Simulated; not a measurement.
Relaxed HgS (cinnabar type, space group P3_221):

```xyz
6
Lattice="4.4667 0.0000 0.0000 -2.2334 3.8683 0.0000 0.0000 0.0000 9.7591" Properties=species:S:1:pos:R:3 pbc="T T T"
Hg     3.4371     0.0000     6.5061
Hg    -1.7185     2.9766     3.2530
Hg     0.5148     0.8917     0.0000
S      1.9951     0.0000     1.6265
S     -0.9975     1.7278     8.1326
S      1.2358     2.1405     4.8795
```

The numbers are results of PBE (plane waves to 420 eV, PAW, scalar-relativistic), not measurements. k mesh 7×7×3 (Γ-centred), Fermi-Dirac smearing 0.05 eV. HgS was relaxed with its symmetry unable to fall. Spin-orbit coupling is left out, though Hg is heavy. The PAW data are the program's earlier set. The relaxed volume of HgS is well above the measured one; the method has no dispersion term.

One atom of the cell was then moved (with its periodic images), all else fixed, and the forces (eV/Å) came out as:

```tsv
atom	Fx	Fy	Fz
Hg1	-0.003	0.016	0.038
Hg2	0.481	0.225	-0.472
Hg3	-0.042	0.094	-0.157
S4	-0.408	-0.321	0.659
S5	-0.005	-0.007	-0.042
S6	-0.023	-0.007	-0.025
```

Task: Which atom was moved, and by which vector (Å)?

Result: S4, by (0.06, 0.04, -0.07), 0.10 Å in all.

(For displaced atoms, the force is minus the slope of the energy, and its curvature is a force constant, which sets phonon frequencies.)
